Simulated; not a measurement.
**Formation energy of AcTe in the rocksalt structure**

Level of theory: DFT, PBEsol, scalar-relativistic, no spin polarisation; plane waves to 600 eV with PAW datasets, 8×8×8 k-mesh, Gaussian smearing of 0.05 eV; PAW files: the program's generated set soft_2.

The start was a prototype's sites filled with these elements, not a measured cell.

The structure is cubic, space group Fm-3m (No. 225). The conventional cell has a = 6.601 Å, b = 6.601 Å, c = 6.601 Å, α = 90.00°, β = 90.00°, γ = 90.00°. Ac (site symmetry m-3m) is surrounded by 6 Te at 3.30 Å. Te (site symmetry m-3m) has 6 Ac at 3.30 Å as nearest neighbours. (Shells end 15 % past the nearest neighbour.)

The elements were computed in their standard states with the same datasets, cutoff and functional (metals past bismuth relaxed, though not below 94.5 % of their measured volumes, the rest of the way estimated from pressure and bulk modulus). Total energies depend on the potentials used, so only differences within one code and one set of settings carry meaning.

Energy of the relaxed cell (2 atoms, smearing extrapolated to zero): -22762.917 eV. Elements, in eV/atom: Ac -15858.377, Te -6901.514.

Task: What is the formation energy?

Result: [-22762.917 − (1 × -15858.377 + 1 × -6901.514)] / 2 = -1.51 eV/atom, or -146 kJ per mole of atoms.

The value is for 0 K, without zero-point energy. A negative value shows stability against the elements alone, not against other compounds or structures.

With 37 valence electrons in the calculation's cell and no magnetic order, the bands, two electrons each, can't all be full or empty: band theory demands a metal. A formal count (Ac³⁺, Te²⁻) leaves 1 electron a formula unit beyond the anions' closed shells. It goes into the bands above the anion p states, which fits the metal found.

These numbers lack spin–orbit coupling. Spin polarisation wasn't tried.

Run times: 5 of the runs behind this (PBEsol single point; inputs of 2 atoms) needed 1.7 to 6.7 s of wall time each (median 1.8 s), on 4 threads of Arm Neoverse V1. Launch command: `dft run input.yaml --threads 4 --pin off --max-ram 4096MiB --backend cpu --events-out ev --progress --plain --runs-dir out`. The hosts were shared, so the times are rough. The program was a development build.
